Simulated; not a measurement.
Input file for the unnamed code:

Unnamed-code input:
```yaml
crystal:
  lattice:
    - [-1.4154219897, 1.9628907884, 4.2052768839]
    - [1.4154219897, -1.9628907884, 4.2052768839]
    - [1.4154219897, 1.9628907884, -4.2052768839]
  atoms:
    - { symbol: Nb, position: [0.0, 0.0, 0.0] }
    - { symbol: Pd, position: [0.6663681359, 0.6663681359, 0.0] }
    - { symbol: Pd, position: [0.3336318641, 0.3336318641, 0.0] }
kpoints:
  mp_grid: { grid: [18, 18, 18] }
hamiltonian:
  xc: r2scan
  pseudopotentials: { kind: paw }
scf:
  occupations: { method: gaussian, width: 0.1 }
relax:
  f_tol: 0.01
  max_steps: 60
  cell: { stress_tol: 0.015 }
output: { eigenvalues: true }
```

Output (shortened):

```
Relaxation: its limit of steps is 60 (relax.max_steps)
basis.fft_grid_basis auto: the FFT boxes are laid along the combinations [[1, 0, 1], [0, 1, 1], [0, 0, 1]] of the cell's own vectors, 3.926, 2.831 and 4.852 Å …
Pseudopotentials: kind: paw
Pseudopotential: Nb, paw, valence charge 13
Pseudopotential: Pd, paw, valence charge 18
Functional definition: r2SCAN
Crystal: 3 atoms, lattice volume = 46.734 Å³
Basis set: ecut = 500 eV, 1197 PW (Γ), FFT grids on a1+a3, a2+a3, a3, exchange–correlation on 120×96×144 points (64 copies of the dense FFT grid, shifted against one another)
Bands: 30, of which v1, the nominal top of the filled ones, is band 25 counted from 1 (24 counted from 0)
Symmetry: 8 space group operations
Space group: Immm (ITA 71), of the structure as read, at distance tolerance 3.6e-5 Å
k-points: 865 of 5832
PAW frozen core: Nb, regenerated for the run's functional
PAW frozen core: Pd, regenerated for the run's functional
Initial wavefunctions: pseudopotential atomic-orbital guess
Eigensolver: davidson
Functional: x = r2scan, c = r2scan; τ floored in thin density (d = 2e-4 eV/Å³)
all-band conjugate gradients solve this SCF's bands
SCF 1 converged in 8 iterations: F = -18536.444368 eV  dr2 = 3.91e-9
relax step   1: F+E_penalty+E_count = -18536.44436815 eV  Δ(F+E_penalty+E_count) = +0.000e0 eV  max|allowed force component| = 9.025e-4 eV/Å  Δτ_max = 0.0000 Å  P = -0.005 GPa  Ω = 46.734 Å³  (8 SCF iters, dr2 threshold 1.00e-7 eV, accepted)
density extrapolation: transplant  |δρ|_rms = 7.475e-2 e/Å³  SAD shift = 2.283e-3 e/Å³
Crystal: 3 atoms, lattice volume = 46.730 Å³
Initial density: handed on by an earlier stage of this run
Initial wavefunctions: those handed on with the density
SCF 2 converged in 5 iterations: F = -18536.444404 eV  dr2 = 7.44e-9
relax step   2: F+E_penalty+E_count = -18536.44440388 eV  Δ(F+E_penalty+E_count) = -3.573e-5 eV  max|allowed force component| = 1.740e-3 eV/Å  Δτ_max = 0.0001 Å  P = -0.001 GPa  Ω = 46.730 Å³  energy of the carried Pulay correction = +3.882e-6 eV  (5 SCF …
density extrapolation: transplant  |δρ|_rms = 7.477e-2 e/Å³  SAD shift = 7.361e-4 e/Å³
Crystal: 3 atoms, lattice volume = 46.729 Å³
SCF 3 converged in 5 iterations: F = -18536.444408 eV  dr2 = 1.01e-9
relax step   3: F+E_penalty+E_count = -18536.44440789 eV  Δ(F+E_penalty+E_count) = -4.010e-6 eV  max|allowed force component| = 1.605e-3 eV/Å  Δτ_max = 0.0001 Å  P = +0.000 GPa  Ω = 46.729 Å³  energy of the carried Pulay correction = +4.603e-6 eV  (5 SCF …
Crystal: 3 atoms, lattice volume = 46.729 Å³
Initial wavefunctions: pseudopotential atomic-orbital guess (no wavefunctions were taken with the density)
SCF 4 converged in 6 iterations: F = -18536.444406 eV  dr2 = 1.47e-12
relax step   4: F+E_penalty+E_count = -18536.44440554 eV  Δ(F+E_penalty+E_count) = +2.347e-6 eV  max|allowed force component| = 1.646e-3 eV/Å  Δτ_max = 0.0000 Å  P =  0.000 GPa  Ω = 46.729 Å³  stress off target by 4.73e-3 GPa  SCF on the basis re-selected at …
SCF converged after 6 iterations
Stability not checked: this state was not tested for a lower state beside it, because too few of the mixer's solves of this state at the end of the SCF gave a …
Free energy (F): -18536.444406 eV
Harris-Foulkes:  -18536.444406 eV  (|F-HF|=0.00e0)
Internal energy: -18536.435573 eV  (E = F + TS)
E sigma→0 (E₀):  -18536.439989 eV
Entropy (-TS):   -0.008832 eV (-2.944 meV/atom)
Fermi energy:    19.903525 eV
--- Per-component energies (eV) ---
  E_band       = -388.544204
  E_kinetic    = 1424.211667
  E_local      = -4402.609376  (includes V_loc(G=0)·N_el)
  E_nonlocal   = 550.224737
  E_hartree    = 1748.126643
  E_xc         = -491.813819
  E_vxc        = -704.835898  (∫ρ·V_xc dr)
  E_paw        = -10632.668098  (= ΣΔE_a)
  E_vpaw       = -801.511775  (= ΣTr[D̂ρ^β])
  E_aug_tail   = 0.000219  (compensation charges beyond the density's cutoff)
  E_vtau       = 49.722970  (kinetic-family band-sum trace: ∫τ·v_τ [+ j·A + Jᵃ·Aᵃ] dr)
  E_ewald      = -6730.810942
  E_core_change = -1.096604  (= ΣΔE_core)
  E_smearing   = -0.008832  (= −TS)
  E_closure    = 0.000000  (closes the sum)
  Σ components = -18536.444406   (vs F -18536.444406, Δ=0.00e0)
--- Forces (eV/Å), atoms counted from 1 ---
  atom   1  Nb     0.00000000     0.00000000     0.00000000
  atom   2  Pd     0.00000000     0.00000000     0.00164561
  atom   3  Pd     0.00000000     0.00000000    -0.00164561
  max |Σ_I F_I| component: 4.34e-19 eV/Å
--- Stress (GPa, compression-positive) ---
       -0.001075       0.000000       0.000000
        0.000000       0.004732       0.000000
        0.000000       0.000000      -0.003703
  P = ⅓ Tr σ =  0.0000 GPa ( 0.000 kbar)
  The stress holds the Pulay correction. Without it, at fixed plane waves, as pw.x and ABINIT print it: P = -0.2118 GPa
  The stress includes an estimate of the error left by incomplete SCF convergence (largest component  0.0000 GPa …
--- Band table (eV; the first three rows and the last of 865) ---
  k-point 0: bands = ["-67.2573", "-67.2185", "-37.1988", "-32.2462", "-32.2308", "-32.0898", "-32.0684", "-32.0029", "-31.9412", "-12.5801", "-12.5157", "-11.9172", "12.2801", "14.8792", "15.4413", "15.6636", "15.9883", "16.3483", "16.5663", "16.5958", …
  k-point 1: bands = ["-67.2565", "-67.2185", "-37.1950", "-32.2443", "-32.2310", "-32.0903", "-32.0694", "-32.0055", "-31.9471", "-12.5762", "-12.5136", "-11.9511", "12.4015", "14.9332", "15.4925", "15.6618", "15.9255", "16.3509", "16.4568", "16.6515", …
  k-point 2: bands = ["-67.2539", "-67.2187", "-37.1843", "-32.2385", "-32.2311", "-32.0926", "-32.0732", "-32.0124", "-31.9640", "-12.5650", "-12.5071", "-12.0478", "12.7492", "15.0841", "15.6171", "15.6445", "15.7319", "16.3410", "16.3840", "16.6269", …
  k-point 864: bands = ["-67.2493", "-67.2264", "-37.2032", "-32.2578", "-32.1579", "-32.1337", "-32.0782", "-32.0115", "-31.9325", "-12.5941", "-12.5120", "-11.9158", "13.9142", "14.3019", "14.4765", "14.8225", "15.6647", "16.5644", "16.6519", "16.9505", …
  band table: 30 of 30 bands, residual norms ≤ 1.0e-3 eV
--- Relaxed structure (3 steps of the walk, 3 accepted, 1 SCFs on fresh bases) ---
  F+E_penalty+E_count = -18536.44440554 eV   max|allowed force component| = 1.646e-3 eV/Å   (the final SCF, on the basis selected at the relaxed cell)
to start a new deck from the relaxed geometry:
  cell:  # Å, volume = 46.7290 Å³
    - [-1.4138265700309047, 1.9647800405926854, 4.205488290627907]
    - [1.4138265700309047, -1.9647800405926854, 4.205488290627907]
    - [1.4138265700309047, 1.9647800405926854, -4.205488290627907]
  atoms:
    - { symbol: Nb, position: [0.0, 0.0, 0.0] }
    - { symbol: Pd, position: [0.6663699056710054, 0.6663699056710054, 0.0] }
    - { symbol: Pd, position: [0.33363009432899476, 0.33363009432899476, 0.0] }
```

Cost: around 6 core-minutes (rough) on shared cores.

The workflow started from a Materials Project entry (that database holds measured and hypothetical structures alike); the Crystallography Open Database copy checked does not list it. With Nb and Pd taken as one species the sites lie close to, but not exactly on, an fcc lattice (Fm-3m): the structure is an ordered superstructure of fcc, of the MoPt₂ type. Whether it is the stable phase at ambient conditions was not checked. Symmetry was held in the r²SCAN relaxation; whether a distortion lowers the energy is not shown. No spin polarisation was allowed. Scalar-relativistic: spin–orbit coupling is off unless named, which matters more the heavier the elements.

Potentials: the later of the program's two PAW sets.

The unnamed code is a plane-wave DFT program.
